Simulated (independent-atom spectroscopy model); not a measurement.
Simulated: specular X-ray reflectivity by Parratt recursion with Névot-Croce roughness and Henke factors; no beam divergence or background; θ is the grazing angle of incidence, not 2θ. Photon energy 6930.3 eV (λ = 1.7890 Å).

Question: A film of Rh lies on SiC (density 3.21 g/cm³, roughness 0.29 nm). What thickness, density and surface roughness give this curve?

(θ (°), log₁₀ R): (0.080, -0.01), (0.110, -0.02), (0.140, -0.02), (0.170, -0.03), (0.200, -0.04), (0.230, -0.04), (0.260, -0.05), (0.290, -0.06), (0.320, -0.07), (0.350, -0.08), (0.380, -0.09), (0.410, -0.11), (0.440, -0.13), (0.470, -0.16), (0.500, -0.22), (0.530, -0.34), (0.560, -0.56), (0.590, -0.81), (0.620, -0.96), (0.650, -1.07), (0.680, -1.40), (0.710, -1.29), (0.740, -1.41), (0.770, -1.81), (0.800, -1.63), (0.830, -1.59), (0.860, -1.98), (0.890, -2.11), (0.920, -1.83), (0.950, -1.93), (0.980, -2.41), (1.010, -2.32), (1.040, -2.05), (1.070, -2.19), (1.100, -2.72), (1.130, -2.57), (1.160, -2.27), (1.190, -2.39), (1.220, -2.93), (1.250, -2.87)

Answer: The curve was made with thickness 37 nm, density 11.57 g/cm³ and roughness 0.34 nm. In a fit the fringe spacing fixes the thickness, the fringe contrast, and the critical angle where the film's is the higher one, the density, and the decay at high angle the roughness. Three successive clear minima on this grid, from 0.98° to 1.22°, give λ/(2Δsin θ) ≈ 43 nm without a refraction correction.
